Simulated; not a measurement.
Q: TiNi$_{3}$ in space group P6_3/mmc (No. 194; Ti on 2c, Ti on 2a, Ni on 6g, Ni on 6h) is relaxed with r²SCAN in a plane-wave PAW code. What lattice parameters of the conventional cell result?

A: a = 5.052 Å, c = 8.239 Å.

Q: Give the free coordinates with the occupied sites.

A: In one choice of origin and axes:

```tsv
atom	site	symmetry	x	y	z
Ti	2c	-6m2	0.3333	0.6667	0.2500
Ti	2a	-3m.	0.0000	0.0000	0.0000
Ni	6g	.2/m.	0.5000	0.5000	0.5000
Ni	6h	mm2	0.3444	0.1722	0.2500
```

The first step of the workflow began from a Materials Project structure, measured or hypothetical; the Crystallography Open Database files this formula in space group No. 194, but the cells were not matched. Its standing as an ambient phase is unchecked. The r²SCAN relaxation kept the symmetry of its start; whether a distortion lowers the energy is not shown. The run is not spin-polarised. Axis ratios of metals converge slowly with the k-mesh, so a and c are less sure than the volume.

Potentials: the later of the program's two PAW sets.
